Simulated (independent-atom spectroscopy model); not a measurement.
## X-ray reflectivity of WS₂ / SiO₂ / Bi₂Se₃ / SiC / Al₂O₃

Simulated: specular X-ray reflectivity by Parratt recursion with Névot-Croce roughness and Henke factors; no beam divergence or background; θ is the grazing angle of incidence, not 2θ. Photon energy 6930.3 eV; layers from the top.

```
 layer  density (g/cm³)  thickness (nm)  roughness of its top (nm)
   WS₂             7.27            5.03                        0.8
  SiO₂              2.2            16.6                       0.19
Bi₂Se₃             5.86            22.8                       0.15
   SiC             2.76            1.75                       0.58
 Al₂O₃             3.95       substrate                       0.58
```

(θ (°), log₁₀ R): (0.070, -0.01), (0.090, -0.02), (0.110, -0.02), (0.130, -0.03), (0.150, -0.03), (0.170, -0.04), (0.190, -0.05), (0.210, -0.05), (0.230, -0.07), (0.250, -0.08), (0.270, -0.11), (0.290, -0.22), (0.310, -1.96), (0.330, -0.20), (0.350, -0.18), (0.370, -0.25), (0.390, -0.44), (0.410, -0.80), (0.430, -0.95), (0.450, -1.01), (0.470, -1.11), (0.490, -0.97), (0.510, -0.82), (0.530, -0.80), (0.550, -0.91), (0.570, -1.07), (0.590, -1.19), (0.610, -1.24), (0.630, -1.35), (0.650, -1.60), (0.670, -1.93), (0.690, -1.89), (0.710, -1.66), (0.730, -1.58), (0.750, -1.66), (0.770, -1.82), (0.790, -1.92), (0.810, -1.92), (0.830, -1.93), (0.850, -2.06)

The reflectivity stays below one half from 0.39° on. Away from its ends the grid shows 3 minima deeper than 0.02 in log₁₀ R, and log₁₀ R is -2.1 at 0.85°.
